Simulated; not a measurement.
Li (fcc (Cu type), Fm-3m) at seven volumes, LDA (plane waves, PAW), scaled uniformly. One row is withheld.

```csv
V (Å³/atom),P (GPa)
17.262,1.65
17.831,1.02
18.400,0.48
18.969,0.00
19.538,-0.42
20.107,-0.79
20.676,?
```

Problem. Fit the shown pressures and predict the withheld one.

Solution. Third-order Birch–Murnaghan: P = (3/2)B₀(x^(7/2) − x^(5/2))[1 + (3/4)(B′ − 4)(x − 1)] with x = (V₀/V)^(2/3). Least squares on the six rows gives V₀ = 18.968 Å³/atom, B₀ = 14.94 GPa, B′ = 3.38. At V = 20.676, x = 0.9441 and P = -1.11 GPa. The run itself gave -1.11 GPa.

The first step of the workflow began from a Materials Project structure, measured or hypothetical; the Crystallography Open Database files this formula in space group No. 225, but the cells were not matched. It is not the phase usual at ambient conditions (space group No. 229). Symmetry was held in the LDA relaxation; whether a distortion lowers the energy is not shown.

Potentials: the earlier of the program's two PAW sets. The files were generated under PBE; for other functionals the program regenerates the frozen cores, and for LDA and PBEsol the local potential too.
